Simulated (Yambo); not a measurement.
Yambo run on GaS (space group R-3m, No. 166). The wavefunctions come from this Quantum ESPRESSO step (PBE, PseudoDojo stringent norm-conserving files, scalar-relativistic):

```
&CONTROL
  calculation = 'nscf'
  pseudo_dir = './pseudo'
  outdir = './out'
/
&SYSTEM
  ibrav = 0
  nat = 4
  ntyp = 2
  ecutwfc = 114.0
  ecutrho = 456.0
  occupations = 'fixed'
  force_symmorphic = .true.
  nbnd = 258
/
&ELECTRONS
  conv_thr = 4e-09
  diago_full_acc = .true.
  diago_thr_init = 1e-08
/
ATOMIC_SPECIES
S 32.0600 S.upf
Ga 69.7230 Ga.upf
CELL_PARAMETERS angstrom
  1.801440854009   1.040062361991   7.687180319000
 -1.801440854009   1.040062361991   7.687180319000
 -0.000000000000  -2.080124723983   7.687180319000
ATOMIC_POSITIONS crystal
S   0.233371701800   0.233371701800   0.233371701800
S   0.766628298200   0.766628298200   0.766628298200
Ga   0.947003381400   0.947003381400   0.947003381400
Ga   0.052996618600   0.052996618600   0.052996618600
K_POINTS automatic
4 4 4 0 0 0
```

Yambo input:

```
rim_cut
gw0
dyson
el_el_corr
HF_and_locXC
ppa
em1d
RandQpts= 1000000
RandGvec= 1 Ry
EXXRLvcs= 114 Ry
VXCRLvcs= 456 Ry
Chimod= "HARTREE"
% BndsRnXp
 9 | 256 |
%
NGsBlkXp= 12 Ry
% LongDrXp
 1.0 | 1.0 | 1.0 |
%
PPAPntXp= 27.2114 eV
% GbndRnge
 1 | 256 |
%
GTermKind= "BG"
DysSolver= "n"
ExtendOut
% QPkrange
 1 | 1 | 27 | 28 |
 3 | 3 | 27 | 28 |
 7 | 7 | 27 | 28 |
 13 | 13 | 27 | 28 |
%
```

k points by index: 1 = Γ, 3 = L, 7 = F, 13 = Z.

Table of the .qp output:

```
#    K-point    Band    Eo [eV]    E [eV]    E-Eo [eV]    Vxc [eV]    Vnlxc [eV]    Sc|Eo [eV]    Sc|E [eV]    dSc/dw|Eo [eV]    Re(Z)    Im(Z)
#
    1    27    -1.480617    -2.448136    -0.967519    -12.15844    -14.70775    1.318413    1.581797    -7.407018    0.786036    -0.001256
    1    28    2.135636    2.436171    0.300534    -12.84810    -8.454676    -4.015958    -4.092893    -6.963479    0.796237    -0.001357
    3    27    -1.467953    -2.407651    -0.939697    -12.90298    -15.44386    1.343898    1.601178    -7.449428    0.785074    -0.001431
    3    28    1.624272    1.918642    0.294371    -12.12283    -8.066738    -3.690949    -3.761723    -6.540020    0.806228    -0.001293
    7    27    -1.929893    -2.893075    -0.963183    -12.40283    -15.23991    1.602927    1.873892    -7.654696    0.780453    -0.882685E-3
    7    28    1.628614    1.702746    0.074132    -10.41725    -6.732342    -3.593351    -3.610778    -6.387858    0.809879    -0.001320
    13    27    0.000000    -0.867023    -0.867023    -13.55511    -15.59909    0.938348    1.176962    -7.488198    0.784197    -0.001421
    13    28    1.479184    1.750388    0.271204    -12.57257    -8.362456    -3.871855    -3.938909    -6.725485    0.801822    -0.001298
```
(The two width columns are left out.) Convergence of these settings isn't established.

Spin-orbit coupling is not included.

Geometry relaxed with PBE+D3(BJ).

This is not the ordinary phase of the substance; no match was found in the copy of COD used, and its stability was not checked.
